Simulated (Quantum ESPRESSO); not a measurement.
LiBH4, space group F-43m (No. 216):

```yaml
crystal:
  lattice:
    - [0.00000, 2.85532, 2.85532]
    - [2.85532, 0.00000, 2.85532]
    - [2.85532, 2.85532, 0.00000]
  atoms:
    - { symbol: Li, position: [0.00000, 0.00000, 0.00000] }
    - { symbol: B, position: [0.50000, 0.50000, 0.50000] }
    - { symbol: H, position: [0.37679, 0.37679, 0.37679] }
    - { symbol: H, position: [0.86963, 0.37679, 0.37679] }
    - { symbol: H, position: [0.37679, 0.37679, 0.86963] }
    - { symbol: H, position: [0.37679, 0.86963, 0.37679] }
```
The geometry is a computed Materials Project entry, not a measured one. It is LiBH4 in F-43m; whether this form has been observed was not checked. Stability against distortions was not tested.

```json
[
 {"site": "Li", "Wyckoff letter": "a", "site symmetry": "-43m"},
 {"site": "B", "Wyckoff letter": "b", "site symmetry": "-43m"},
 {"site": "H", "Wyckoff letter": "e", "site symmetry": "3m"}
]
```

Cores are frozen. Against all-electron runs on small test molecules, this scheme's |Vzz| missed by −3 to +1 % on H.

Where does symmetry force the field gradient to vanish or to be axial, and what does the PAW reconstruction of the field gradient on a scalar-relativistic PBE ground state (a modified build of Quantum ESPRESSO, JTH datasets) give?


```json
[
 {"site": "Li", "by symmetry": "vanishes (cubic site)", "Vzz (a.u.)": "0", "η_Q": "–"},
 {"site": "B", "by symmetry": "vanishes (cubic site)", "Vzz (a.u.)": "0", "η_Q": "–"},
 {"site": "H", "by symmetry": "axial, η = 0 (an axis of order 3 or more)", "Vzz (a.u.)": "0.182", "η_Q": "0.00"}
]
```
